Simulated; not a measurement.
CoO:
```xyz
4
Lattice="1.4976 0.8647 4.8696 -1.4976 0.8647 4.8696 0.0000 -1.7293 4.8696" Properties=species:S:1:pos:R:3 pbc="T T T"
Co     0.0000     0.0000     0.0000
O      0.0000     0.0000    10.9565
Co     0.0000     0.0000     7.3043
O      0.0000     0.0000     3.6522
```
The run is spin-polarised; directions of the spins, atom by atom: ↑ 0 ↓ 0.

Relaxed with r²SCAN.

Problem. Give the Bader charges and basin volumes of the independent atoms, r²SCAN in a plane-wave PAW code.

Solution. 

```json
[
 {"atom": "Co1", "Bader charge (e)": "+1.32", "Bader volume (Å³)": "8.6"},
 {"atom": "O2", "Bader charge (e)": "-1.32", "Bader volume (Å³)": "10.3"}
]
```

Space group R-3m (nearly rock salt). The cell lies within 0.08 Å of space group Fm-3m (rock salt), so the lower symmetry may be a remainder of the relaxation or due to the spin order. The r²SCAN relaxation kept the symmetry of its start, as lowered by the spin order. Magnetic state: antiferromagnetic, chosen from 4 collinear starts compared on coarse meshes (ties went to the first, and starts can fall back to one state), not a proven ground state. Textbook magnetic order: antiferromagnetic. Other orbital occupations within this spin state were not tried. No Hubbard U is applied.

Potentials: the later of the program's two PAW sets.
